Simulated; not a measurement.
ZrSiO4:
```xyz
12
Lattice="-3.3118 3.3118 2.9943 3.3118 -3.3118 2.9943 3.3118 3.3118 -2.9943" Properties=species:S:1:pos:R:3 pbc="T T T"
Zr     0.0000     3.3118     1.4972
Zr     0.0000     0.0000     0.0000
Si     3.3118     0.0000     1.4972
Si     0.0000     0.0000     2.9943
O      3.3118     2.0928    -1.0726
O      4.5308     0.0000     0.4246
O      0.0000     1.2190     1.9218
O      2.0928     0.0000     0.4246
O      3.3118     1.2190     2.5697
O      1.2190     0.0000     4.0669
O      3.3118    -1.2190     2.5697
O      2.0928     3.3118     1.0726
```

x, y and z are the axes in which the lattice vectors are written.

Task: Give the high-frequency dielectric tensor and the Born effective charge tensors of the independent atoms from DFPT, plane-wave PAW r²SCAN.

Result: 
ε∞:
```
3.81  0.00  0.00
0.00  3.81  0.00
0.00  0.00  4.01
```
Z* of atom 1 (Zr), rows: field, columns: displacement, in e:
```
5.41  0.00  0.00
0.00  5.41  0.00
0.00  0.00  4.68
```
Z* of atom 3 (Si), rows: field, columns: displacement, in e:
```
3.22  0.00  0.00
0.00  3.22  0.00
0.00  0.00  4.40
```
Z* of atom 5 (O), rows: field, columns: displacement, in e:
```
-1.16   0.00   0.00
 0.00  -3.16  -0.35
 0.00  -0.18  -2.27
```

Static charges for comparison (Bader): Zr1 +2.77, Si3 +3.32, O5 -1.52 e. Born charges measure polarisation by displacement and can exceed these by far.

Space group I4_1/amd. Symmetry was held in the r²SCAN relaxation. The run is not spin-polarised. Scalar-relativistic: spin–orbit coupling is off unless named, which matters more the heavier the elements.

Potentials: the later of the program's two PAW sets.
